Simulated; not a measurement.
**Hypothetical WGe2 (fluorite type, space group Fm-3m): tetragonal (Bain) path**

hypothetical WGe$_{2}$ (fluorite type, space group Fm-3m)

```cif
data_Ge8W4
_chemical_formula_sum 'W4 Ge8'
_space_group_name_H-M_alt 'Fm-3m'
_space_group_IT_number 225
_space_group_name_Hall '-F 4 2 3'
_cell_length_a 6.04840
_cell_length_b 6.04840
_cell_length_c 6.04840
_cell_angle_alpha 90.000
_cell_angle_beta 90.000
_cell_angle_gamma 90.000
loop_
_atom_site_label
_atom_site_type_symbol
_atom_site_symmetry_multiplicity
_atom_site_Wyckoff_symbol
_atom_site_fract_x
_atom_site_fract_y
_atom_site_fract_z
_atom_site_occupancy
W1 W 4 a 0.00000 0.00000 0.00000 1
Ge1 Ge 8 c 0.25000 0.25000 0.25000 1
```
(The calculation used a cell of 3 atoms; values per cell refer to that cell.)

Tetragonal (Bain) path: ratio = (stretch along [001]) / (stretch normal to [001]), with the cubic cell at 1. The volume and, as far as symmetry lets them, the atoms relax at each ratio.

Calculation: PBEsol (plane waves to 420 eV, PAW, scalar-relativistic). Energies are extrapolated to zero smearing. Compression counts positive. Meshes differ from point to point; differences under 0.01 eV/atom mean nothing. k meshes: 13×13×13, 14×14×14, 15×15×15. σ∥ − σ⊥ is the stress along the axis minus that across it. Spin-orbit coupling is left out, though W is heavy. WGe2 is run without spin polarisation. WGe2 was placed on the fluorite prototype; in this space group it isn't among the measured cells at hand, so it is a hypothetical phase, unless it forms under other conditions. WGe2 was relaxed with its symmetry unable to fall. ΔE is measured from the cubic cell at ratio 1.

| ratio | ΔE (eV/atom) | V (Å³/atom) | σ∥ − σ⊥ (GPa) |
|---|---|---|---|
| 0.660 | 0.40 | 18.60 | 41.7 |
| 0.694 | 0.26 | 18.39 | 33.1 |
| 0.707 | 0.21 | 18.35 | 29.6 |
| 0.729 | 0.15 | 18.30 | 23.8 |
| 0.763 | 0.08 | 18.28 | 15.6 |
| 0.797 | 0.04 | 18.29 | 9.6 |
| 0.831 | 0.02 | 18.33 | 5.3 |
| 0.866 | 0.01 | 18.36 | 2.6 |
| 0.900 | 0.00 | 18.40 | 1.2 |
| 0.934 | 0.00 | 18.43 | 0.1 |
| 0.969 | 0.00 | 18.45 | -0.3 |
| 1.000 | 0.00 | 18.44 | 0.0 |
| 1.003 | 0.00 | 18.46 | 0.1 |
| 1.037 | 0.00 | 18.45 | 1.5 |
| 1.071 | -0.01 | 18.41 | 4.0 |
| 1.106 | -0.02 | 18.34 | 7.1 |
| 1.140 | -0.04 | 18.27 | 11.5 |

(Under strain, the slope of the energy per volume gives the stress and its curvature an elastic modulus.)
